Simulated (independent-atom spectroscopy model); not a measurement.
Photoelectron survey of Co

Material: Co, density 8.9 g/cm³ (nominal value). Simulated survey. Each area is atoms × Dirac-Hartree-Slater cross section × dipole angular factor (unpolarised light) × TPP-2M mean free path, with flat transmission and tabulated elemental binding energies, so there are no chemical shifts. The TPP-2M gap parameter is set to 0, which shortens the paths if the solid is an insulator. Listed are full shells bound by more than 14 eV, with kinetic energy above 150 eV and area above 1 % of the strongest (a doublet is listed only if both partners pass the cuts on binding and kinetic energy, and then whole if its stronger partner passes 1 %); Auger lines and the 2s levels of N, O and F are left out, and shallow levels are bands in real solids.

Conditions: photon energy 1486.7 eV, 45° between source and analyser.

```
binding energy (eV)  assignment  relative intensity
               58.9    Co 3p3/2                17.2
               59.9    Co 3p1/2                 8.9
              101.0       Co 3s                10.1
              778.1    Co 2p3/2               100.0
              793.2    Co 2p1/2                51.1
              925.1       Co 2s                31.3
```
